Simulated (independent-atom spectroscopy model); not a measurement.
**X-ray reflectivity of CeO₂ / La / LiNbO₃ / SrTiO₃ / Si**

Calculated: specular X-ray reflectivity by Parratt recursion with Névot-Croce roughness and Henke factors; no beam divergence or background; θ is the grazing angle of incidence, not 2θ. Photon energy 8047.8 eV; layers from the top.

```csv
layer,density (g/cm³),thickness (nm),roughness of its top (nm)
CeO₂,6.87,20.2,0.91
La,5.91,3.11,0.32
LiNbO₃,4.11,22.9,0.71
SrTiO₃,5.05,47,0.88
Si,2.33,substrate,0.55
```

| θ (°) | log₁₀ R |
| --- | --- |
| 0.06 | -0.02 |
| 0.07 | -0.03 |
| 0.08 | -0.03 |
| 0.09 | -0.03 |
| 0.1 | -0.04 |
| 0.11 | -0.04 |
| 0.12 | -0.05 |
| 0.13 | -0.05 |
| 0.14 | -0.06 |
| 0.15 | -0.06 |
| 0.16 | -0.07 |
| 0.17 | -0.07 |
| 0.18 | -0.08 |
| 0.19 | -0.08 |
| 0.2 | -0.09 |
| 0.21 | -0.10 |
| 0.22 | -0.10 |
| 0.23 | -0.11 |
| 0.24 | -0.12 |
| 0.25 | -0.13 |
| 0.26 | -0.14 |
| 0.27 | -0.15 |
| 0.28 | -0.17 |
| 0.29 | -0.19 |
| 0.3 | -0.21 |
| 0.31 | -0.23 |
| 0.32 | -0.27 |
| 0.33 | -0.31 |
| 0.34 | -0.38 |
| 0.35 | -0.43 |
| 0.36 | -0.53 |
| 0.37 | -0.65 |
| 0.38 | -0.79 |
| 0.39 | -1.04 |
| 0.4 | -1.16 |
| 0.41 | -1.18 |
| 0.42 | -1.27 |
| 0.43 | -1.21 |
| 0.44 | -1.19 |
| 0.45 | -1.34 |
| 0.46 | -1.39 |
| 0.47 | -1.32 |
| 0.48 | -1.40 |
| 0.49 | -1.59 |
| 0.5 | -1.63 |
| 0.51 | -1.66 |
| 0.52 | -1.93 |
| 0.53 | -2.30 |
| 0.54 | -2.10 |
| 0.55 | -2.00 |
| 0.56 | -2.14 |
| 0.57 | -2.14 |
| 0.58 | -1.95 |
| 0.59 | -1.95 |
| 0.6 | -2.17 |
| 0.61 | -2.28 |
| 0.62 | -2.10 |
| 0.63 | -2.05 |
| 0.64 | -2.23 |
| 0.65 | -2.41 |

The reflectivity stays below one half from 0.33° on. Away from its ends the grid shows 5 minima deeper than 0.02 in log₁₀ R, and log₁₀ R is -2.4 at 0.65°.
